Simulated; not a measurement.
Each is relaxed and computed with DFT-r²SCAN with PAW potentials. Which is the only metal?
(A) BaAlGeH, P3m1 (Ba on 1b, Al on 1a, Ge on 1c, H on 1a)
(B) CdWO4, P2/c (Cd on 2f, W on 2e, O on 4g, O on 4g)
(C) BaGaGeH, P3m1 (Ba on 1b, Ga on 1a, Ge on 1c, H on 1a)
(D) Ge2W, P6/mmm (W on 1a, Ge on 2d)

D, Ge2W, P6/mmm (W on 1a, Ge on 2d). Ge2W: metal; BaAlGeH: gap 1.02 eV (indirect); BaGaGeH: gap 0.56 eV; CdWO4: gap 3.40 eV (indirect). Constructed cells (a structure type filled with these elements, in neither database checked): Ge2W, P6/mmm (W on 1a, Ge on 2d). Standing as an ambient phase not checked: BaAlGeH, P3m1 (Ba on 1b, Al on 1a, Ge on 1c, H on 1a); BaGaGeH, P3m1 (Ba on 1b, Ga on 1a, Ge on 1c, H on 1a); CdWO4, P2/c (Cd on 2f, W on 2e, O on 4g, O on 4g). All cells were relaxed under the symmetry of their starts (and spin orders); stability against distortions was not tested throughout. Rows with no word on spin ran without spin polarisation. Spin–orbit coupling is left out wherever it is not named.

Potentials: the later of the program's two PAW sets.
